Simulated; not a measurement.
RuC (CsCl type, Pm-3m) under volume change, the unnamed program at the PBEsol level (PAW), scaled uniformly.

```tsv
V (Å³/atom)	E − E(relaxed) (meV/atom)	P (GPa)
8.308	103.8	44.21
8.582	43.4	26.90
8.856	?	?
9.130	0.0	-0.02
9.404	9.3	-10.53
9.678	?	?
9.952	74.6	-26.73
```

Task: What belongs in the gaps?

Result: 
- 9.678, E − E(relaxed) (meV/atom): 35.0
- 9.678, P (GPa): -19.34
- 8.856, E − E(relaxed) (meV/atom): 10.2
- 8.856, P (GPa): 12.32

Task: What does a third-order Birch–Murnaghan fit give for V₀, B₀ and B′?

Result: V₀ = 9.13 Å³/atom, B₀ = 378 GPa, B′ = 4.6.

The cell is a constructed one: a structure type filled with these elements; neither database checked (COD, Materials Project) lists it. Whether it is the stable phase at ambient conditions was not checked. Symmetry was held in the PBEsol relaxation. At this level the phase is dynamically unstable (imaginary phonons). The run is not spin-polarised. Scalar-relativistic: spin–orbit coupling is off unless named, which matters more the heavier the elements.

Potentials: the earlier of the program's two PAW sets. The files were generated under PBE; for other functionals the program regenerates the frozen cores, and for LDA and PBEsol the local potential too.
